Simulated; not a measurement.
# CsSnBr3: computed property card

CsSnBr₃ (cubic perovskite, Pm-3m), a = 5.819 Å, b = 5.819 Å, c = 5.819 Å, α = 90.00°, β = 90.00°, γ = 90.00°.

Space group Pm-3m (No. 221), cubic perovskite; conventional cell a = 5.819 Å, b = 5.819 Å, c = 5.819 Å, α = 90.00°, β = 90.00°, γ = 90.00°.

Method: the unnamed program at the r²SCAN level (PAW). Geometry: relaxed at this level of theory. Other levels are named where they apply.

### Cell and energy

| Property | Value |
|---|---|
| Volume per atom | 39.41 Å³ |
| Density | 4.14 g/cm³ |
| Formation energy from the elements (no fitted shifts) | -1360 meV/atom |

### Electronic structure

| Property | Value |
|---|---|
| Band gap | 0.61 eV (direct) |
| Valence-band maximum | at R |
| Conduction-band minimum | at R |
| Electron effective mass with spin–orbit coupling | 0.059 mₑ (isotropic) |
| Hole effective mass | 0.057 mₑ (isotropic) |
| Hole effective mass with spin–orbit coupling | 0.042 mₑ (isotropic) |
| HSE06 gap on the r²SCAN cell | 0.81 eV |
| Gap with spin–orbit coupling | 0.26 eV |
| Z2 indices of the occupied bands with spin–orbit coupling | 0;(000) |

### Mechanics

| Property | Value |
|---|---|
| Bulk modulus (Birch–Murnaghan fit) | 21.8 GPa |
| Pressure derivative B′ | 4.6 |
| Elastic constants (relaxed ions, GPa) | C11 = 50.2, C12 = 7.6, C44 = 5.8 |
| Mechanical stability | stable (all eigenvalues of C positive) |
| Hill bulk and shear moduli | 21.8 and 10.1 GPa |
| Young's modulus | 26.3 GPa |
| Poisson's ratio | 0.30 |
| Debye temperature from the elastic constants | 153 K |

### Phonons

| Property | Value |
|---|---|
| Highest zone-centre frequency (without LO–TO term) | 59 cm⁻¹ |
| Zone-centre stability | no imaginary mode at Γ |

### Charges

| Property | Value |
|---|---|
| Bader charges | Cs +0.89, Sn +1.18, Br -0.69 e |

Symmetry was held in the r²SCAN relaxation. The references are the lowest solids computed at this level, not always the standard phases. Scalar-relativistic: spin–orbit coupling is off unless named, which matters more the heavier the elements.

Potentials: the later of the program's two PAW sets.
